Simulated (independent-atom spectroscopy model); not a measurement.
## Microprobe k-ratios of CsRb₂MoF₆

Material: CsRb₂MoF₆, density 3.701 g/cm³ (from a DFT-relaxed cell). Simulated microprobe data: single-scattering Monte Carlo (8000 tracks, Dirac elastic cross sections, Joy-Luo stopping), k-ratios against notional pure-element standards, absorption on the way out, no fluorescence or Coster-Kronig feeding. H to Be give no line. Absorption of lines under 1 keV comes from tables that are poor there, so their k-ratios are uncertain by tens of per cent; lines near an edge of the matrix are ill-defined too.

Input settings:

```yaml
task: "epma"
elements: ["Cs", "Rb", "Mo", "F"]
counts: [1, 2, 1, 6]
density: 3.701   # g/cm^3
beam_energy: 15.0   # keV
take_off_angle: 52.5   # deg
```

Beam 15 keV at normal incidence, take-off angle 52.5°.

| line | mass share (%) | k-ratio | k / mass fraction | escaping fraction | mean depth (nm) |
| --- | --- | --- | --- | --- | --- |
| Cs Lα | 25.9 | 0.222 | 0.86 | 0.92 | 400 |
| Rb Lα | 33.3 | 0.271 | 0.81 | 0.70 | 480 |
| Mo Lα | 18.7 | 0.149 | 0.80 | 0.73 | 460 |
| F Kα | 22.2 | 0.0944 | 0.43 | 0.28 | 510 |

Run: 5.5 s of CPU time on 1 thread of Intel(R) Xeon(R) Processor @ 2.60GHz (shared host), peak memory 0.87 GiB. The time includes the standards where they had not yet been cached.
